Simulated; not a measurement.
Ba2NaOsO6 in space group Fm-3m (No. 225; Na on 4b, Ba on 8c, Os on 4a, O on 24e) at seven volumes, DFT-PBEsol with PAW potentials, atoms relaxed at each with the cell held fixed and cubic. One row is withheld.

```
V (Å³/atom)  P (GPa)
-----------  -------
12.642             ?
13.058          6.80
13.475          3.08
13.892          0.00
14.309         -2.55
14.725         -4.65
15.142         -6.37
```

Q: Fit the shown pressures and predict the withheld one.

A: Third-order Birch–Murnaghan: P = (3/2)B₀(x^(7/2) − x^(5/2))[1 + (3/4)(B′ − 4)(x − 1)] with x = (V₀/V)^(2/3). Least squares on the six rows gives V₀ = 13.892 Å³/atom, B₀ = 93.14 GPa, B′ = 5.35. At V = 12.642, x = 1.0649 and P = 11.30 GPa. The run itself gave 11.28 GPa.

The first step of the workflow began from a Materials Project structure, measured or hypothetical; the Crystallography Open Database copy checked does not list it. Whether it is the stable phase at ambient conditions was not checked. The cell was relaxed with PBEsol under the symmetry of its start; its stability against distortions is not shown here. Magnetic state: ferromagnetic, the only order run, not a proven ground state. The cell computed holds one magnetic atom, so no antiferromagnetic order was within reach. No Hubbard U is applied, and the run at zero pressure gives a metal, whereas the real compound is a Mott insulator. Spin–orbit coupling is left out wherever it is not named.

Potentials: the earlier of the program's two PAW sets. The files were generated under PBE; for other functionals the program regenerates the frozen cores, and for LDA and PBEsol the local potential too.
